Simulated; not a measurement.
HSi4:
```xyz
10
Lattice="3.8717 0.0000 0.0000 -1.9359 3.3530 0.0000 0.0000 0.0000 53.0000" Properties=species:S:1:pos:R:3 pbc="T T F"
Si     0.0000     2.2353    21.4022
Si     1.9359     1.1177    22.1622
Si     1.9359     1.1177    24.5276
Si     0.0000     0.0000    25.3165
Si     0.0000     0.0000    27.6835
Si     0.0000     2.2353    28.4724
Si     0.0000     2.2353    30.8378
Si     1.9359     1.1177    31.5978
H      0.0000     2.2353    19.8972
H      1.9359     1.1177    33.1028
```
The layer is periodic in x and y and isolated along z.

In-plane strain on the PBE-relaxed layer, atoms relaxed; DFT-PBE with PAW potentials. Band edges on the k-mesh, from the upper vacuum level. Strained cells keep their symmetry and size, so buckling under compression is not allowed; words on stability below refer to the unstrained layer.

```
strain x / y (%)  ΔE (meV/atom)  tension xx (N/m)  tension yy (N/m)  thickness (Å)  VBM (eV)  CBM (eV)
----------------  -------------  ----------------  ----------------  -------------  --------  --------
-4 / -4                    37.6            -12.44            -12.44          13.45     -4.36     -3.61
-2 / -2                     9.1             -5.82             -5.82          13.32     -4.60     -3.67
-1 / 0                      ___               ___               ___            ___       ___       ___
0 / 0                       0.0              0.00              0.00          13.21     -4.79     -3.78
1 / 0                       0.9              2.12              0.52          13.18     -4.80     -3.89
2 / 2                       ___               ___               ___            ___       ___       ___
4 / 4                      32.5              9.24              9.24          13.01     -5.05     -4.04
```

### Question
Fill in the missing entries.

### Answer

- -1 / 0, ΔE (meV/atom): 0.9
- -1 / 0, tension xx (N/m): -2.22
- -1 / 0, tension yy (N/m): -0.54
- -1 / 0, thickness (Å): 13.23
- -1 / 0, VBM (eV): -4.71
- -1 / 0, CBM (eV): -3.78
- 2 / 2, ΔE (meV/atom): 8.5
- 2 / 2, tension xx (N/m): 5.02
- 2 / 2, tension yy (N/m): 5.02
- 2 / 2, thickness (Å): 13.10
- 2 / 2, VBM (eV): -4.94
- 2 / 2, CBM (eV): -3.92

Space group P-3m1 (diamond (111) sheet of 4 bilayers). The layer was typed in or built on a layer type; whether it exists free-standing was not checked. The cell was relaxed with PBE under the symmetry of its start; whether a distortion lowers the energy is not shown.

Potentials: the later of the program's two PAW sets.

Edges and masses are those of Kohn–Sham bands, whose gap is no quasiparticle gap.
